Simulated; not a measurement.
Screening note. Bulk modulus and its pressure derivative give the pressure that a small compression needs; a soft, simple solid makes a sensitive pressure gauge, a stiff one a good anvil or seat.

The yardstick is NaCl. Hydrostatic compression by 5 % of the volume (V₀/V = 1.0526), no change of phase.

Computed with a plane-wave PAW program. B₀, B₀′: r²SCAN, Birch–Murnaghan fit of energy against volume; volume per atom: r²SCAN, relaxed cell.

Runs started from generated or typed cells of the structure named: NaCl. Not checked to be the ambient phase: PdCu (CsCl type); MgPd (CsCl type); PdF2 (P4₂/mnm, tP6). PdF2 was run with no magnetic moments set and no Hubbard term, though the real compound is an antiferromagnet with high-spin Pd²⁺; its B₀, B₀′ and volume belong to the state run here and may differ from those of the magnetic ground state. Spin–orbit coupling is left out unless named.

Model: linear estimate = B₀ × compression; P = (B₀/B₀′)[(V₀/V)^B₀′ − 1]; modulus under load = B₀ + B₀′P; relative pressure = P/P_ref.

| crystal | B₀ (GPa) | B₀′ | V (Å³/atom) | linear estimate (GPa) | Murnaghan pressure (GPa) | modulus there (GPa) | pressure (relative) |
|---|---|---|---|---|---|---|---|
| PdCu (CsCl type) | 173 | 5.3 | 13.23 | 8.7 | 10.19 | 227 | 6.4 |
| MgPd (CsCl type) | 103 | 4.5 | 15.73 | 5.2 | 5.939 | 130 | 3.7 |
| PdF2 (P4₂/mnm, tP6) | 94.3 | 5.0 | 13.47 | 4.7 | 9.367 | 141 | 5.9 |
| NaCl (rock salt), reference | 27.5 | 4.7 | 22.04 | 1.4 | 1.594 | 35.0 | 1.00 |

In one row the value of «Murnaghan pressure (GPa)» was worked out wrongly and carried along the row. Which row, and what follows once it is corrected?

The row of PdF2 (P4₂/mnm, tP6) shows 9.367. From its own inputs, P = (94.3/5.0) × (1.0526^5.0 − 1) = 5.510 GPa. Carried on: modulus there: 94.3 + 5.0 × 5.510 = 122 GPa; relative pressure: 5.510/1.594 = 3.5. The other rows agree with the rules.

With the correction: By relative pressure (highest first): PdCu (CsCl type) (6.4 ± 0.33), MgPd (CsCl type) (3.7 ± 0.19) ≈ PdF2 (P4₂/mnm, tP6) (3.5 ± 0.18), NaCl (1.00 ± 0.051). The ± follows from allowances picked for this note (B₀ 5 %, B₀′ 0.4), carried to first order and added in quadrature, each row's own inputs moving alone; ≈ joins neighbours closer than their two ± added in quadrature.

B₀′ is the least certain number of such a fit, often by half a unit. Where several phases of a formula are at hand, those over 0.1 eV/atom above the lowest were not drawn (by r²SCAN where it compared them, else by the largest value; a layered or molecular lowest phase counts only with a dispersion term); other phases could lie lower still. The rows are a sample and no shortlist: familiar crystals first, some related and some not, whatever their agreement with measurement; tables with many equal figures were not kept. Limits of the draw: no layered crystals, B₀′ of 2 to 8; no unfamiliar magnets, and cubic perovskites only if shown or known to be stable. As a rule kept out of such tables: 4f compounds, open-shell compounds run without a Hubbard term (PdF2 is an exception here), cells found unstable in the tests at hand, cells close to a higher symmetry, and runs set to a pressure or over 12 % in volume from the crystal's fullest run.
